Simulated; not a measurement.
ZrN (rock salt)

```
CELL_PARAMETERS angstrom
      0.00000     2.29761     2.29761
      2.29761     0.00000     2.29761
      2.29761     2.29761     0.00000
ATOMIC_POSITIONS crystal
  N  0.00000 0.00000 0.00000
  Zr 0.50000 0.50000 0.50000
```

Two-dimensional scan of atom 1 (N, nearest neighbour Zr at 2.298 Å; its periodic images, 3.2 Å or more away, move with it): u runs along (0.707, 0.707, 0.000), v along (0.000, 0.000, 1.000) (Cartesian). Cell and other atoms are fixed.

Method: PBE (plane waves to 420 eV, PAW, scalar-relativistic). k mesh 14×14×14 (Γ-centred), Fermi-Dirac smearing 0.05 eV. The energy includes the smearing's −TS. Points where atoms come too close for the PAW data are left out (x in tables, blank in figures). With partly filled bands, energies and forces of such displacements shift with the k mesh and the smearing. The PAW data are the program's earlier set. ZrN is run without spin polarisation. ZrN was relaxed with its symmetry unable to fall. ΔE is measured from the undisplaced structure. Axes are in Å.

### Question
Estimate the ΔE (eV/cell) for all points of the grid u = -0.570, -0.380, -0.190, 0.000, 0.190, 0.380, 0.570 by v = -0.570, -0.380, -0.190, 0.000, 0.190, 0.380, 0.570.

### Answer
ΔE (eV/cell), with u across and v down:

```tsv
v \ u	-0.570	-0.380	-0.190	0.000	0.190	0.380	0.570
-0.570	x	x	x	x	x	x	x
-0.380	1.859	1.323	0.930	0.793	0.930	1.323	1.859
-0.190	1.627	0.862	0.351	0.184	0.351	0.862	1.627
0.000	1.536	0.711	0.178	0.000	0.178	0.711	1.536
0.190	1.627	0.862	0.351	0.184	0.351	0.862	1.627
0.380	1.859	1.323	0.930	0.793	0.930	1.323	1.859
0.570	x	x	x	x	x	x	x
```

(For displaced atoms, the force is minus the slope of the energy, and its curvature is a force constant, which sets phonon frequencies.)
